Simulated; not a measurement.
A: NbAu₂ (space group P6/mmm), a = b = 4.687 Å, c = 2.767 Å, α = β = 90.00°, γ = 120.00°
B: TiAl3 (D022 type, space group I4/mmm), a = 3.846 Å, b = 3.846 Å, c = 8.620 Å, α = 90.00°, β = 90.00°, γ = 90.00°
C: Os (hcp, Mg type), a = b = 2.7549 Å, c = 4.3443 Å, α = β = 90.00°, γ = 120.00°
D: CdSe (wurtzite), a = b = 4.3827 Å, c = 7.1545 Å, α = β = 90.00°, γ = 120.00°
E: WSi₂ (MoSi2 type, space group I4/mmm), a = b = 3.229 Å, c = 7.867 Å, α = β = γ = 90.00°

Scan: energy over volume and axial ratio (atoms clamped). One method and one kind of scan serve all of them; meshes and ranges differ. All were relaxed with their symmetry unable to fall. NbAu2 is run without spin polarisation. Os is run without spin polarisation. Spin-orbit coupling is left out. TiAl3 is run without spin polarisation. WSi2 is run without spin polarisation.

### Question
Put the candidates in order of modulus against c/a change at fixed volume, (3/4V)·∂²E/∂(ln c/a)² (fitted), lowest first, for PBE (plane waves to 420 eV, PAW, scalar-relativistic).

### Answer
D (38 GPa), B (89 GPa), A (137 GPa), E (203 GPa), C (295 GPa)

(A scan under strain: stresses follow from slopes of the energy per volume, elastic moduli from its curvatures.)
